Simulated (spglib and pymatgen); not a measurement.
A powder of CaC₂ is tetragonal.

Simulated powder pattern, Mo Kα, λ = 0.71073 Å (kinematic, ideal powder, no thermal factors, no anomalous dispersion; the 18 strongest lines at most, above 1 %, up to 2θ = 45°):

```
2θ (°)  I/Imax (%)
------  ----------
12.32           44
12.74           46
14.93          100
19.68           53
21.17           33
21.92           36
24.57           17
24.79           25
29.81          4.7
30.12          9.7
30.66           23
32.82          9.3
33.77           13
33.99           13
36.23           13
37.56          5.5
40.39           14
43.52          6.6
```

Q: What lattice and cell parameters give these lines?

A: Centring I, a = b = 3.8686 Å, c = 6.4042 Å, α = β = γ = 90.00°. Lines: 12.32° (101), 12.74° (002), 14.93° (110), 19.68° (112), 21.17° (200), 21.92° (103), 24.57° (211), 24.79° (202), 29.81° (114), 30.12° (220), 30.66° (213), 32.82° (222), 33.77° (310), 33.99° (105), 36.23° (312), 37.56° (303), 40.39° (215), 43.52° (323). The structure behind the pattern has space group I4/mmm (No. 139); the lines alone need not fix it.

Coordinates from mp-2482 of the Materials Project (computed, not measured). (spglib and pymatgen; tolerance 0.01 Å.)
